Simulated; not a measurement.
Total density of states per atom from the unnamed program at the PBEsol level (PAW), in 0.25 eV bins, energy from the Fermi level:

(E (eV), states/eV/atom): (-7.85, 0.00); (-7.60, 0.00); (-7.35, 0.00); (-7.10, 0.00); (-6.85, 0.00); (-6.60, 0.14); (-6.35, 0.36); (-6.10, 0.42); (-5.85, 0.43); (-5.60, 0.46); (-5.35, 0.43); (-5.10, 0.34); (-4.85, 0.41); (-4.60, 0.51); (-4.35, 0.46); (-4.10, 0.65); (-3.85, 1.00); (-3.60, 1.24); (-3.35, 0.86); (-3.10, 1.44); (-2.85, 2.24); (-2.60, 1.54); (-2.35, 1.04); (-2.10, 3.35); (-1.85, 1.91); (-1.60, 1.49); (-1.35, 2.00); (-1.10, 0.91); (-0.85, 0.65); (-0.60, 0.56); (-0.35, 0.58); (-0.10, 0.57); (0.15, 0.49); (0.40, 0.54); (0.65, 0.41); (0.90, 0.30); (1.15, 0.44); (1.40, 0.50); (1.65, 0.43); (1.90, 0.39); (2.15, 0.35); (2.40, 0.36); (2.65, 0.42); (2.90, 0.36); (3.15, 0.35); (3.40, 0.36); (3.65, 0.28); (3.90, 0.30); (4.15, 0.33); (4.40, 0.35); (4.65, 0.51); (4.90, 0.47)

Which of these materials gives this?
A) NiSb, NiAs type
B) LaSb, rock salt
C) AlN, rock salt
D) TaN, P6/mmm (Ta on 1a, Ta on 2d, N on 3f)

A, NiSb, NiAs type. Within 0.5 eV of the Fermi level: Ni 3d 51 %, Sb 5p 35 %, Sb 5s 8 %. Projections are on Löwdin-orthogonalised atomic valence shells; empty p or d shells of many metals are not among them.

Space group P6_3/mmc (NiAs type). The cell was relaxed with PBEsol under the symmetry of its start; of distortions, only those at the zone centre were tested. No spin polarisation was allowed. Spin–orbit coupling is left out wherever it is not named.

Potentials: the later of the program's two PAW sets.
